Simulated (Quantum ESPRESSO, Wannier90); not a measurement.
**TiS₂ monolayer: Wannier90 run**

Structure: Materials Project mp-2156, symmetrised, not relaxed again. Method: PBEsol plane waves in Quantum ESPRESSO 7.5 (PseudoDojo norm-conserving files, 68 Ry, no spin polarisation, no spin-orbit coupling), Bloch states on a 12×12×1 mesh through Γ, Wannier90 4.0.1. Density: 12×12×1 mesh, cold smearing 0.01 Ry. The layer is cut from the bulk entry, unrelaxed, and repeats every 16.8 Å along c. The gap is small at this level and was sampled on the meshes and a path alone.

Input w.win:

```
num_bands = 21
num_wann = 11
exclude_bands = 1-6
num_iter = 0
conv_tol = 1.0e-6
conv_window = 4
dis_num_iter = 1000
dis_conv_tol = 1.0e-6
dis_froz_max = 0.32
write_hr = true
write_u_matrices = true
begin projections
Ti: d
S: p
end projections
begin unit_cell_cart
ang
    3.4257400577    0.0000000000    0.0000000000
   -1.7128700288    2.9667779167    0.0000000000
    0.0000000000    0.0000000000   16.8047019512
end unit_cell_cart
begin atoms_frac
Ti   0.3333333333 -0.3333333333  0.0000161131
S    0.0000000000  0.0000000000 -0.0834499166
S   -0.3333333333  0.3333333333  0.0834499166
end atoms_frac
mp_grid = 12 12 1
begin kpoints
0.0000000000 0.0000000000 0.0000000000
0.0000000000 0.0833333333 0.0000000000
0.0000000000 0.1666666667 0.0000000000
... (141 more lines: the 12x12x1 mesh through Gamma)
end kpoints
```

On the energy scale of pw.x, whose zero is arbitrary, the valence-band maximum lies at -1.26 eV. Lines of w_hr.dat (R1 R2 R3 m n Re Im, eV) for R = 0 and one of the shortest lattice vectors, rounded to 0.01 eV, lines under 0.02 eV left out; orbitals in order: Ti1 dz2, Ti1 dxz, Ti1 dyz, Ti1 dx2-y2, Ti1 dxy, S2 pz, S2 px, S2 py, S3 pz, S3 px, S3 py.

```
    0    0    0    1    1    -0.81     0.00
    0    0    0    6    1     0.61     0.00
    0    0    0    7    1    -0.34     0.00
    0    0    0    8    1     0.20     0.00
    0    0    0   10    1     0.03     0.00
    0    0    0    2    2    -0.36     0.00
    0    0    0    5    2    -0.35     0.00
    0    0    0    6    2    -0.43     0.00
    0    0    0    7    2    -0.88     0.00
    0    0    0    8    2     0.82     0.00
    0    0    0    9    2    -0.06     0.00
    0    0    0   10    2     0.04     0.00
    0    0    0    3    3    -0.36     0.00
    0    0    0    4    3    -0.35     0.00
    0    0    0    6    3     0.25     0.00
    0    0    0    7    3     0.82     0.00
    0    0    0    8    3     0.06     0.00
    0    0    0    9    3     0.03     0.00
    0    0    0   11    3     0.03     0.00
    0    0    0    3    4    -0.35     0.00
    0    0    0    4    4    -0.64     0.00
    0    0    0    6    4    -0.44     0.00
    0    0    0    7    4     0.05     0.00
    0    0    0    8    4     0.69     0.00
    0    0    0   10    4    -0.05     0.00
    0    0    0    2    5    -0.35     0.00
    0    0    0    5    5    -0.64     0.00
    0    0    0    6    5     0.76     0.00
    0    0    0    7    5     0.63     0.00
    0    0    0    8    5     0.05     0.00
    0    0    0   10    5     0.03     0.00
    0    0    0   11    5    -0.05     0.00
    0    0    0    1    6     0.61     0.00
    0    0    0    2    6    -0.43     0.00
    0    0    0    3    6     0.25     0.00
    0    0    0    4    6    -0.44     0.00
    0    0    0    5    6     0.76     0.00
    0    0    0    6    6    -2.88     0.00
    0    0    0    9    6     0.46     0.00
    0    0    0   10    6    -0.35     0.00
    0    0    0   11    6     0.20     0.00
    0    0    0    1    7    -0.34     0.00
    0    0    0    2    7    -0.88     0.00
    0    0    0    3    7     0.82     0.00
    0    0    0    4    7     0.05     0.00
    0    0    0    5    7     0.63     0.00
    0    0    0    7    7    -2.93     0.00
    0    0    0    9    7    -0.35     0.00
    0    0    0   10    7     0.14     0.00
    0    0    0   11    7    -0.19     0.00
    0    0    0    1    8     0.20     0.00
    0    0    0    2    8     0.82     0.00
    0    0    0    3    8     0.06     0.00
    0    0    0    4    8     0.69     0.00
    0    0    0    5    8     0.05     0.00
    0    0    0    8    8    -2.93     0.00
    0    0    0    9    8     0.20     0.00
    0    0    0   10    8    -0.19     0.00
    0    0    0   11    8    -0.08     0.00
    0    0    0    2    9    -0.06     0.00
    0    0    0    3    9     0.03     0.00
    0    0    0    6    9     0.46     0.00
    0    0    0    7    9    -0.35     0.00
    0    0    0    8    9     0.20     0.00
    0    0    0    9    9    -2.88     0.00
    0    0    0    1   10     0.03     0.00
    0    0    0    2   10     0.04     0.00
    0    0    0    4   10    -0.05     0.00
    0    0    0    5   10     0.03     0.00
    0    0    0    6   10    -0.35     0.00
    0    0    0    7   10     0.14     0.00
    0    0    0    8   10    -0.19     0.00
    0    0    0   10   10    -2.94     0.00
    0    0    0    3   11     0.03     0.00
    0    0    0    5   11    -0.05     0.00
    0    0    0    6   11     0.20     0.00
    0    0    0    7   11    -0.19     0.00
    0    0    0    8   11    -0.08     0.00
    0    0    0   11   11    -2.94     0.00
   -1   -1    0    1    1    -0.11     0.00
   -1   -1    0    2    1     0.07     0.00
   -1   -1    0    3    1    -0.04     0.00
   -1   -1    0    4    1    -0.10     0.00
   -1   -1    0    5    1     0.17     0.00
   -1   -1    0    8    1    -0.04     0.00
   -1   -1    0    1    2     0.07     0.00
   -1   -1    0    2    2    -0.02     0.00
   -1   -1    0    3    2    -0.06     0.00
   -1   -1    0    4    2     0.16     0.00
   -1   -1    0    5    2    -0.03     0.00
   -1   -1    0    7    2    -0.02     0.00
   -1   -1    0   11    2     0.02     0.00
   -1   -1    0    1    3    -0.04     0.00
   -1   -1    0    2    3    -0.06     0.00
   -1   -1    0    3    3    -0.09     0.00
   -1   -1    0    4    3     0.16     0.00
   -1   -1    0    5    3     0.16     0.00
   -1   -1    0    6    3     0.07     0.00
   -1   -1    0    8    3    -0.04     0.00
   -1   -1    0    1    4    -0.10     0.00
   -1   -1    0    2    4     0.16     0.00
   -1   -1    0    3    4     0.16     0.00
   -1   -1    0    4    4    -0.05     0.00
   -1   -1    0    5    4     0.11     0.00
   -1   -1    0    8    4    -0.06     0.00
   -1   -1    0    9    4     0.03     0.00
   -1   -1    0   11    4     0.02     0.00
   -1   -1    0    1    5     0.17     0.00
   -1   -1    0    2    5    -0.03     0.00
   -1   -1    0    3    5     0.16     0.00
   -1   -1    0    4    5     0.11     0.00
   -1   -1    0    5    5    -0.18     0.00
   -1   -1    0    7    5     0.05     0.00
   -1   -1    0    2    6    -0.06     0.00
   -1   -1    0    3    6    -0.03     0.00
   -1   -1    0    6    6    -0.12     0.00
   -1   -1    0    7    6     0.05     0.00
   -1   -1    0    8    6     0.03     0.00
   -1   -1    0    9    6    -0.13     0.00
   -1   -1    0   11    6    -0.03     0.00
   -1   -1    0    1    7     0.03     0.00
   -1   -1    0    2    7    -0.04     0.00
   -1   -1    0    4    7    -0.05     0.00
   -1   -1    0    5    7    -0.03     0.00
   -1   -1    0    7    7     0.12     0.00
   -1   -1    0    8    7     0.25     0.00
   -1   -1    0   10    7    -0.11     0.00
   -1   -1    0    3    8    -0.03     0.00
   -1   -1    0    5    8    -0.05     0.00
   -1   -1    0    6    8    -0.06     0.00
   -1   -1    0    7    8     0.44     0.00
   -1   -1    0    8    8     0.52     0.00
   -1   -1    0    9    8    -0.03     0.00
   -1   -1    0   11    8    -0.15     0.00
   -1   -1    0    2    9     0.02     0.00
   -1   -1    0    4    9    -0.03     0.00
   -1   -1    0    5    9    -0.02     0.00
   -1   -1    0    6    9    -0.13     0.00
   -1   -1    0    7    9     0.03     0.00
   -1   -1    0    9    9    -0.12     0.00
   -1   -1    0   11    9    -0.06     0.00
   -1   -1    0    6   10     0.03     0.00
   -1   -1    0    7   10    -0.14     0.00
   -1   -1    0    8   10    -0.02     0.00
   -1   -1    0    9   10     0.05     0.00
   -1   -1    0   10   10     0.12     0.00
   -1   -1    0   11   10     0.44     0.00
   -1   -1    0    7   11    -0.02     0.00
   -1   -1    0    8   11    -0.12     0.00
   -1   -1    0    9   11     0.03     0.00
   -1   -1    0   10   11     0.25     0.00
   -1   -1    0   11   11     0.52     0.00
```
